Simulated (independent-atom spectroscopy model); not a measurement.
Simulated ion backscattering from a thin film (Rutherford cross sections with L'Ecuyer screening, mean atomic weights, no energy loss or resonances); ideal resolution, and atoms about as light as the ion give no peak. Conditions: 2 MeV ⁴He ions, scattering angle 160°.

**Question.** Every element of the compound shows at least one peak. Which elements are present, and in what ratio?

```tsv
energy (keV)	relative intensity
742	27.5
1356	81.6
1536	100.0
```

In this model the signal per atom, relative to the largest, is 0.0787 for the peak at 742, 0.544 for the peak at 1356, 1.00 for the peak at 1536.

**Answer.** Ca₃Co₂O₇. Assignments: 742 O, 1356 Ca, 1536 Co. Intensity over signal per atom gives O 27.5/0.0787 ≈ 350, Ca 81.6/0.544 ≈ 150, Co 100.0/1.00 ≈ 100, in the ratio 7 : 3 : 2.
